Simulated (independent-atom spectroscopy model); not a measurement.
## CaPb₃: neutron scattering length density

Material: CaPb₃, density 9.391 g/cm³ (from a cell in the Crystallography Open Database). Calculated from tabulated bound coherent scattering lengths (real part) and cross sections, with absorption scaled as 1/v; nuclear scattering only.

Input settings:

```yaml
task: "neutron"
elements: ["Ca", "Pb"]
counts: [1, 3]
density: 9.391   # g/cm^3
wavelength: 10.0   # A
hydrogen: "none present"
```

Wavelength 10 Å.

```
Scattering length density                                : 2.81 × 10⁻⁶ Å⁻²
Critical q                                               : 0.0119 Å⁻¹
Absorption coefficient                                   : 0.0448 cm⁻¹
Incoherent coefficient                                   : 0.000504 cm⁻¹
N × coherent cross section (no crystal structure)        : 0.309 cm⁻¹
1/e length, absorption and incoherent                    : 221 mm
X-ray scattering length density at Cu Kα (rₑNΣf₁, Henke) : 61.5 × 10⁻⁶ Å⁻²
```
